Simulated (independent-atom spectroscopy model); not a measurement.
Model calculation of the refractive index n = 1 − δ + i β from Henke atomic scattering factors, independent atoms; the tables cover 30 eV to 30 keV.

The intended calculation: TiNi₄GeO₈, density 5.482 g/cm³, photon energy 9251.7 eV.

Problem. The run returned δ = 1.232e-02 and β = 8.541e-04. What was wrong with the input?

Solution. The density was typed in kg/m³, 1000 times too large, and δ and β scale with it. The sound input gives δ = 1.232e-05 and β = 8.541e-07. The typed input was:

```yaml
formula: TiNi4GeO8
density: 5482   # g/cm3
photon_energy: 9251.7   # eV
```
